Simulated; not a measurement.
Sb:
```yaml
crystal:
  lattice:
    - [2.16419, 1.24949, 3.79940]
    - [-2.16419, 1.24949, 3.79940]
    - [0.00000, -2.49899, 3.79940]
  atoms:
    - { symbol: Sb, position: [0.23268, 0.23268, 0.23268] }
    - { symbol: Sb, position: [0.76732, 0.76732, 0.76732] }
```

Relaxed with r²SCAN+D4. Special points in fractions of this cell's reciprocal vectors: Γ (0.000, 0.000, 0.000); T (0.500, 0.500, 0.500); H2 (0.761, 0.239, 0.500); H0 (0.500, -0.239, 0.239); L (0.500, 0.000, 0.000); S0 (0.369, -0.369, 0.000); S2 (0.631, 0.000, 0.369); F (0.500, 0.000, 0.500).

**Question.** List the band energies nearest the Fermi level at these points for r²SCAN+D4 in a plane-wave PAW code.

**Answer.** In eV from the Fermi level; about four levels below and three above (degenerate sets whole), none deeper than 8.9 eV; points with the same levels are listed once.

```csv
k,below,above
Γ,-4.99 -2.32 -2.05 -2.05,2.00 2.66 2.66
T,-1.55 -1.55 -0.42,0.08 0.08 1.19
H2,-5.24 -5.08 -0.98,0.73 4.78 4.86
L,-2.24 -2.12 -0.43 -0.15,0.26 0.51 7.98
S0,-5.55 -3.41 -3.12,2.81 3.23 4.42
F,-8.39 -5.65 -4.00 -3.92,1.66 4.99 5.73
```

Space group R-3m (A7 (α-As type)). The cell was relaxed with r²SCAN+D4 under the symmetry of its start. The Fermi level of a semimetal is unsure by some 0.05 eV on such meshes. Scalar-relativistic: spin–orbit coupling is off unless named, which matters more the heavier the elements.

Potentials: the later of the program's two PAW sets.
